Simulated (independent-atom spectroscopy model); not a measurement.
**Ti₂Fe₄O₉: ion backscattering**

Material: Ti₂Fe₄O₉, density 4.743 g/cm³ (from a DFT-relaxed cell). Calculated for a thin film: kinematic factor at the mean atomic weight, Rutherford cross section in the laboratory frame with L'Ecuyer screening, area = atoms × cross section. Energy loss, isotope splitting and nuclear resonances are left out, resolution is ideal, and atoms about as light as the ion give no peak.

Input settings:

```yaml
task: "rbs"
elements: ["Ti", "Fe", "O"]
counts: [2, 4, 9]
density: 4.743   # g/cm^3
ion: "He"
ion_energy: 1.5   # MeV
scattering_angle: 150   # deg
```

Conditions: 1.5 MeV ⁴He ions, scattering angle 150°.

```
energy (keV)  assignment  relative intensity  kinematic factor  cross section (b/sr)
         577           O                19.3            0.3848                 0.151
        1097          Ti                35.7            0.7314                  1.26
        1147          Fe               100.0            0.7649                  1.76
```
